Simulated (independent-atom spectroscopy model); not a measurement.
## X-ray reflectivity of CdTe / ZrO₂ / CeO₂ / Nb / GaN

Calculated: specular X-ray reflectivity by Parratt recursion with Névot-Croce roughness and Henke factors; no beam divergence or background; θ is the grazing angle of incidence, not 2θ. Photon energy 17479.3 eV; layers from the top.

```
layer  density (g/cm³)  thickness (nm)  roughness of its top (nm)
 CdTe             5.18            1.87                       0.31
 ZrO₂             5.01            24.3                       0.62
 CeO₂             6.47            5.76                       0.62
   Nb             8.31              13                       0.64
  GaN             6.15       substrate                       0.37
```

(θ (°), log₁₀ R): (0.060, -0.01), (0.070, -0.01), (0.080, -0.01), (0.090, -0.01), (0.100, -0.02), (0.110, -0.02), (0.120, -0.03), (0.130, -0.04), (0.140, -0.07), (0.150, -0.63), (0.160, -0.14), (0.170, -0.34), (0.180, -0.97), (0.190, -0.75), (0.200, -1.29), (0.210, -2.15), (0.220, -1.59), (0.230, -1.93), (0.240, -2.31), (0.250, -2.00), (0.260, -2.21), (0.270, -2.61), (0.280, -2.10), (0.290, -1.96), (0.300, -2.27), (0.310, -3.62), (0.320, -2.77), (0.330, -2.33), (0.340, -2.37), (0.350, -2.63), (0.360, -2.84), (0.370, -2.99), (0.380, -3.50), (0.390, -3.37), (0.400, -2.76), (0.410, -2.60), (0.420, -2.77), (0.430, -3.39), (0.440, -4.04), (0.450, -3.25)

The reflectivity stays below one half from 0.17° on. Away from its ends the grid shows 8 minima deeper than 0.02 in log₁₀ R, and log₁₀ R is -3.3 at 0.45°.
